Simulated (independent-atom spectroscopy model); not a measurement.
# X-ray reflectivity of IrO₂ / ZnO / SiC

Model calculation of the specular X-ray reflectivity by Parratt recursion with Névot-Croce roughness and Henke factors; no beam divergence or background; θ is the grazing angle of incidence, not 2θ. Photon energy 8047.8 eV; layers from the top.

```
layer  density (g/cm³)  thickness (nm)  roughness of its top (nm)
 IrO₂            11.15            6.35                       0.19
  ZnO             4.92               2                       0.56
  SiC             3.21       substrate                       0.65
```

(θ (°), log₁₀ R): (0.100, -0.02), (0.150, -0.03), (0.200, -0.04), (0.250, -0.06), (0.300, -0.14), (0.350, -0.22), (0.400, -0.34), (0.450, -0.49), (0.500, -0.69), (0.550, -0.93), (0.600, -1.22), (0.650, -1.56), (0.700, -1.94), (0.750, -2.32), (0.800, -2.57), (0.850, -2.59), (0.900, -2.54), (0.950, -2.50), (1.000, -2.49), (1.050, -2.52), (1.100, -2.58), (1.150, -2.67), (1.200, -2.78), (1.250, -2.91), (1.300, -3.07), (1.350, -3.25), (1.400, -3.43), (1.450, -3.57), (1.500, -3.65), (1.550, -3.64), (1.600, -3.60), (1.650, -3.56), (1.700, -3.54), (1.750, -3.55), (1.800, -3.58), (1.850, -3.65), (1.900, -3.75), (1.950, -3.86), (2.000, -4.00), (2.050, -4.12), (2.100, -4.22), (2.150, -4.27), (2.200, -4.28), (2.250, -4.27), (2.300, -4.26), (2.350, -4.26), (2.400, -4.27), (2.450, -4.31), (2.500, -4.36), (2.550, -4.43), (2.600, -4.50), (2.650, -4.57), (2.700, -4.64), (2.750, -4.69), (2.800, -4.74), (2.850, -4.77), (2.900, -4.79), (2.950, -4.82), (3.000, -4.84), (3.050, -4.87)

The reflectivity stays below one half from 0.4° on. Away from its ends the grid shows 3 minima deeper than 0.02 in log₁₀ R, and log₁₀ R is -4.9 at 3.05°.
